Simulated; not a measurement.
Ag2O:
```
Ag2O
1.0
    4.75658     0.00000     0.00000
    0.00000     4.75658     0.00000
    0.00000     0.00000     4.75658
Ag O
4 2
Cartesian
  3.56744   3.56744   3.56744
  3.56744   1.18915   1.18915
  1.18915   1.18915   3.56744
  1.18915   3.56744   1.18915
  0.00000   0.00000   0.00000
  2.37829   2.37829   2.37829
```

Relaxed with r²SCAN.

Question: Map the electron localisation function on the plane through (0.750, 0.750, 0.750) spanned by u = [1, 0, 0] and v = [0, 1, 1] in lattice vectors, from the unnamed program at the r²SCAN level (PAW).

Answer: x is the fraction of u, y of v (the angle between them is 90°; rows are the nearest grid lines); atoms in the plane: Ag at (0.00, 0.00), Ag at (0.00, 0.50), O at (0.25, 0.25), O at (0.75, 0.75).
```
|9976531100000000011356799|
|9876532100000000001246789|
|6654322100000012222112456|
|4443221000000124566421234|
|1111110000001368999997311|
|1000000000001479976899731|
|2000000000002589853589852|
|1000000000001479976899731|
|2222211000000246889863112|
|4443221000000124566421234|
|8765432100000000010124678|
|9876532100000000001246789|
|9876421000000000012356789|
|8764210100000000012345678|
|4321246654210000001223444|
|2113689886420000001122222|
|1379986799741000000000001|
|2589853589852000000000002|
|1379986799741000000000001|
|1137999998631000000111111|
|4321246654210000001223444|
|6542112222100000012234566|
|9876421000000000012356789|
|9976531100000000011356799|
```
Scale: ten equal steps from 0.017 (start of '0') to 0.869 (end of '9'), in the order '0123456789'; x runs from 0.000 to 1.00, y from 0.000 (bottom) to 1.00 (top).

The density is the valence pseudo-density with augmentation charge, so density and ELF within about 1 Å of a nucleus are not all-electron values.

Space group Pn-3m. Symmetry was held in the r²SCAN relaxation; of distortions, only those at the zone centre were tested. No spin polarisation was allowed.

Potentials: the later of the program's two PAW sets.
